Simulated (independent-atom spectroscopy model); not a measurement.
X-ray reflectivity of Rh / LiF / W / ZrN / SiO₂

Calculated: specular X-ray reflectivity by Parratt recursion with Névot-Croce roughness and Henke factors; no beam divergence or background; θ is the grazing angle of incidence, not 2θ. Photon energy 8047.8 eV; layers from the top.

```tsv
layer	density (g/cm³)	thickness (nm)	roughness of its top (nm)
Rh	12.01	10.1	0.99
LiF	2.52	11.1	0.46
W	18.08	2.02	0.16
ZrN	6.52	32.9	0.67
SiO₂	2.2	substrate	0.63
```

(θ (°), log₁₀ R): (0.070, -0.01), (0.090, -0.02), (0.110, -0.02), (0.130, -0.02), (0.150, -0.03), (0.170, -0.03), (0.190, -0.03), (0.210, -0.04), (0.230, -0.04), (0.250, -0.05), (0.270, -0.06), (0.290, -0.07), (0.310, -0.09), (0.330, -0.12), (0.350, -0.08), (0.370, -0.10), (0.390, -0.11), (0.410, -0.14), (0.430, -0.17), (0.450, -0.22), (0.470, -0.33), (0.490, -0.53), (0.510, -0.69), (0.530, -0.88), (0.550, -0.77), (0.570, -0.74), (0.590, -0.92), (0.610, -1.20), (0.630, -1.47), (0.650, -1.66), (0.670, -1.47), (0.690, -1.29), (0.710, -1.24), (0.730, -1.20), (0.750, -1.17), (0.770, -1.30), (0.790, -1.66), (0.810, -2.30), (0.830, -3.36), (0.850, -3.28), (0.870, -2.21), (0.890, -1.82), (0.910, -1.73), (0.930, -1.81), (0.950, -1.94), (0.970, -2.00), (0.990, -2.00), (1.010, -1.99), (1.030, -1.99), (1.050, -2.02), (1.070, -2.04), (1.090, -2.01), (1.110, -2.00), (1.130, -2.11), (1.150, -2.38), (1.170, -2.80), (1.190, -3.26), (1.210, -3.42), (1.230, -3.06), (1.250, -2.71)

The reflectivity stays below one half from 0.47° on. Away from its ends the grid shows 6 minima deeper than 0.02 in log₁₀ R, and log₁₀ R is -2.7 at 1.25°. Above the critical angle this step would barely resolve the fastest fringes.
